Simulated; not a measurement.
A starting guess for TaNO:

```xyz
12
Lattice="5.2321 0.0000 0.0000 0.0000 5.0411 0.0000 0.0000 0.0000 5.0501" Properties=species:S:1:pos:R:3 pbc="T T T"
Ta     0.1570     1.3460     1.2625
Ta     5.0752     3.6951     3.7876
Ta     2.7730     3.6951     1.2625
Ta     2.4591     1.3460     3.7876
O      1.8888     0.3428     0.5353
O      3.3433     4.6983     3.0604
O      4.5049     4.6983     0.5353
O      0.7273     0.3428     3.0604
N      1.1982     2.7071     0.0000
N      4.0340     2.3340     2.5250
N      3.8142     2.3340     0.0000
N      1.4179     2.7071     2.5250
```

**Question.** What pressure and largest force component does PBE (plane waves, PAW) find here?

**Answer.** -12.2 GPa and 3.25 eV/Å.

**Question.** Cell and atoms are relaxed under the start's symmetry. What changes?

**Answer.** The volume shrinks by 4.6 % and the energy changes by -80 meV/atom; space group Pca2_1. Structure at the end of this first relaxation, on a coarse k-mesh:
```xyz
12
Lattice="5.1547 0.0000 0.0000 0.0000 4.9020 0.0000 0.0000 0.0000 5.0300" Properties=species:S:1:pos:R:3 pbc="T T T"
Ta     0.1463     1.3940     1.2044
Ta     5.0084     3.5080     3.7194
Ta     2.7236     3.5080     1.2044
Ta     2.4310     1.3940     3.7194
O      1.9150     0.3221     0.6156
O      3.2397     4.5799     3.1306
O      4.4923     4.5799     0.6156
O      0.6624     0.3221     3.1306
N      1.1994     2.6479    -0.0292
N      3.9553     2.2541     2.4858
N      3.7767     2.2541    -0.0292
N      1.3780     2.6479     2.4858
```

The start of the workflow was typed in or built on a structure type; neither database checked (COD, Materials Project) lists it. COD files the formula under space group No. 12, 14, 191. Whether it is the stable phase at ambient conditions was not checked. The PBE relaxation kept the symmetry of its start; whether a distortion lowers the energy is not shown. The run is not spin-polarised. Scalar-relativistic: spin–orbit coupling is off unless named, which matters more the heavier the elements.

Potentials: the earlier of the program's two PAW sets.
